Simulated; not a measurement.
Polymorphs of Al₂Ru, each relaxed with plane-wave PAW LDA:

A: MoSi2 or CaC2 type (I4/mmm)
a = b = 3.0987 Å, c = 8.3519 Å, α = β = γ = 90.00°

```tsv
atom	site	symmetry	x	y	z
Al	4e	4mm	0.0000	0.0000	0.3409
Ru	2a	4/mmm	0.0000	0.0000	0.0000
```

B: Fddd
a = 4.665 Å, b = 7.916 Å, c = 8.702 Å, α = β = γ = 90.00°

| atom | site | symmetry | x | y | z |
|---|---|---|---|---|---|
| Al | 16f | .2. | 0.0000 | 0.1711 | 0.0000 |
| Ru | 8b | 222 | 0.5000 | 0.5000 | 0.5000 |

Question: Put the candidates in order of energy per atom at 0 K, lowest first, for LDA.

Answer: B (+0 meV/atom), A (+32 meV/atom)

Question: Give each one's gap.

Answer: A no gap; B 0.07 eV.

Standing as an ambient phase not checked: A; B. All cells were relaxed under the symmetry of their starts (and spin orders); stability against distortions was not tested throughout. Rows with no word on spin ran without spin polarisation. Spin–orbit coupling is left out wherever it is not named.

Energies hold the estimated change up to a 700 eV cutoff; steps of a few meV lie near the error of the meshes.

Potentials: the later of the program's two PAW sets.
